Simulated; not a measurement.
## InP structure problem

The cell below is in an arbitrary setting: basis, origin, orientation and order of atoms are not standard.

```yaml
crystal:
  lattice:
    - [7.27578, 7.27578, -4.21601]
    - [7.27578, 0.00000, 4.21601]
    - [0.00000, -7.27578, 4.21601]
  atoms:
    - { symbol: In, position: [0.39944, 0.12555, 0.00179] }
    - { symbol: In, position: [0.54319, 0.12555, 0.64553] }
    - { symbol: In, position: [0.25570, 0.76930, 0.71430] }
    - { symbol: In, position: [0.39944, 0.76930, 0.35804] }
    - { symbol: P, position: [0.89944, 0.12793, 0.99941] }
    - { symbol: P, position: [0.76044, 0.76693, 0.72141] }
    - { symbol: P, position: [0.03844, 0.12793, 0.63841] }
    - { symbol: P, position: [0.89944, 0.76693, 0.36041] }
```

Q: Find the space group, the conventional cell and the occupied Wyckoff positions.

A: Tetragonal, point group 4/mmm, Pearson symbol tP8; the primitive cell holds 8 atoms. Sites, in one of the equivalent choices of origin:

Space group P4₂/mnm (No. 136); a = b = 7.276 Å, c = 4.216 Å, α = β = γ = 90.00°

```tsv
atom	site	symmetry	x	y	z
In	4g	m.2m	0.1781	0.1781	0.5000
P	4f	m.2m	0.3195	0.3195	0.0000
```

Cell and atoms are relaxed ones (PBE, not spin-polarised, no dispersion term). This is a model phase: the elements were set into a structure type, and it need not exist. (spglib and pymatgen; tolerance 0.01 Å.)
